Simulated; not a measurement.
Values for one crystal, relaxed and computed with r²SCAN (plane waves, PAW); other levels are named.

| Quantity | Value |
|---|---|
| Volume per atom | 13.40 Å³ |
| Band gap | 2.20 eV (indirect) |
| Mechanical stability | stable (all eigenvalues of C positive) |
| Hill bulk and shear moduli | 192 and 78.2 GPa |
| Bulk modulus (Birch–Murnaghan fit) | 191 GPa |
| Zero-point energy | 55.3 meV/atom |
| Pressure derivative B′ | 4.4 |

Q: Which of these materials gives this?
A) CsCl, CsCl type
B) CeO2, fluorite
C) MgO, rock salt
D) CoO, nearly rock salt

A: B, CeO2, fluorite

Space group Fm-3m (fluorite). The r²SCAN relaxation started from an orthorhombic brookite-type cell and ended in cubic fluorite; phonons on a q-mesh show no instability. The workflow began spin-polarised and lost its moments. The volume moved by -22 % from the start of the relaxation. The 4f shell is in the valence. No Hubbard U is applied. Spin–orbit coupling is left out wherever it is not named.

Potentials: the later of the program's two PAW sets.
